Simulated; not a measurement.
**How far is this PbO2 from the hull?**

Computed with DFT PBE+D3(BJ), scalar-relativistic, plane waves, PAW. All cells share a 420 eV cutoff and Γ-centred k meshes spaced at most about 0.3 Å⁻¹ (about 0.25 or finer for metals, 2π included). No spin polarisation.

The zero of energy is the elements' standard structures at the same level (O₂ as a molecule); no fitted shifts are applied.

These are static total energies at zero pressure. Spin–orbit coupling, which can matter for Pb, is left out.

The competitors are the elements and 5 reference phases of this chemical system (from databases or known types: Pb2O, Pb2O3, Pb3O4, PbO, PbO2), relaxed at the same level; other known phases may be missing.

The candidate was reached from: close-packed anion layers stacked AB, repeated with a shift to C.

```
Pb O
1.0
     1.74179    1.00562    3.94101
    -1.74179    1.00562    3.94101
     0.00000   -2.01124    3.94101
Pb O
1 2
Direct
  0.50000 0.50000 0.50000
  0.74960 0.74960 0.74960
  0.25040 0.25040 0.25040
```

Problem. Is it stable, and against what?

Solution. Not the lowest form: another structure of the same formula lies lower. Its formation energy is -0.781 eV/atom. The lowest competing phase at this composition is this:

```tsv
phase	space group	source	share of atoms	ΔE_f (eV/atom)
PbO2	P4_2/mnm (No. 136)	Materials Project	1.0000	-0.861
```

The candidate lies 80 meV/atom above this phase. The candidate matches no cell in the subsets of the Crystallography Open Database and the Materials Project at hand. It is metastable at best. Whether it is a true minimum wasn't tested by phonons. It has the cadmium chloride type.
